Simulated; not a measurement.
# Field gradients at the nuclei in Ba3CoN3

The cell is a computed structure from the Materials Project (it need not be an observed phase), taken as it stands.

```
Ba Co N
1.0
     8.10853    0.00000    0.00000
    -4.05427    7.02219    0.00000
     0.00000    0.00000    5.63253
Ba Co N
6 2 6
Direct
  0.91876 0.63623 0.25000
  0.71746 0.08124 0.25000
  0.36377 0.28254 0.25000
  0.08124 0.36377 0.75000
  0.28254 0.91876 0.75000
  0.63623 0.71746 0.75000
  0.66667 0.33333 0.75000
  0.33333 0.66667 0.25000
  0.87231 0.55911 0.75000
  0.68680 0.12769 0.75000
  0.44089 0.31320 0.75000
  0.12769 0.44089 0.25000
  0.31320 0.87231 0.25000
  0.55911 0.68680 0.25000
```

Sites (sets of like atoms) are named by element and the number of their first atom in this list.

The numbers come from a DFT calculation (PBE+U (U = 4.4 eV on Co d), plane waves and PAW, scalar-relativistic, collinear spin, 420 eV cutoff, Γ-centred 5×5×6 k-points, Fermi–Dirac smearing 0.05 eV). Start moments as typed (μB): 0 0 0 0 0 0 -4 4 0 0 0 0 0 0 by atom. The program fits them to the shells of the files, so those used differ somewhat.

C_Q = eQV_zz/h, which is 24.18 MHz for Q = 1 b and V_zz = 10²¹ V/m²; η = (V_xx − V_yy)/V_zz.

¹³⁵Ba: I = 3/2, Q = 153.0 mb; ⁵⁹Co: I = 7/2, Q = 420.0 mb; ¹⁴N: I = 1, Q = 20.44 mb. Q values from Pyykkö, Mol. Phys. 116, 1328 (2018).

(1) What field gradients does the calculation give at each kind of site?

Answers

(1) 

```json
{"site": "Ba", "atoms (order as listed)": "1, 2, 3, 4, 5, 6", "first shell": "5 N at 2.79–3.14 Å", "V_zz (10²¹ V/m²)": "14.64", "η": "0.13", "C_Q (MHz)": "54.2"}
{"site": "Co", "atoms (order as listed)": "7, 8", "first shell": "3 N at 1.75 Å", "V_zz (10²¹ V/m²)": "8.57", "η": "0.00", "C_Q (MHz)": "87.0"}
{"site": "N", "atoms (order as listed)": "9, 10, 11, 12, 13, 14", "first shell": "1 Co at 1.75 Å; also 5 Ba at 2.79–3.14 Å", "V_zz (10²¹ V/m²)": "-0.52", "η": "0.62", "C_Q (MHz)": "-0.257"}
```

An axis of threefold or higher order runs through Co, so V_zz lies along it and η is zero.

The largest force is 1.5 eV/Å, so the atoms aren't at the calculated equilibrium and relaxing them would move these values. Runs of this kind can end above the lowest electronic state. The run finds no gap above 0.1 eV (a metal, or nearly one), so the gradients can move by 10 % or more with the k-mesh. Without spin–orbit coupling (the program notes it for Ba) the gradients can shift by some per cent, and by up to a factor of two, as the program warns. With these PAW files V_zz is typically within 2 to 3 % of all-electron values, but misses above 10 % occur on Co. Semilocal functionals make gaps too small and can close them, so the real compound need not be a metal. The magnetic order is the one that the run reached from its start moments, not necessarily the measured one; the program found signs of a lower order.

Hardware: 1 thread of Intel Xeon Processor @ 2.50GHz (Skylake/Cascade Lake) (x86_64; 62 cores open to the job, memory cap 3.0 GiB, no GPU), a shared host with a load of 0.9 a core. Wall time 8.9 min, CPU time 8.9 min, peak memory 1.3 GiB.
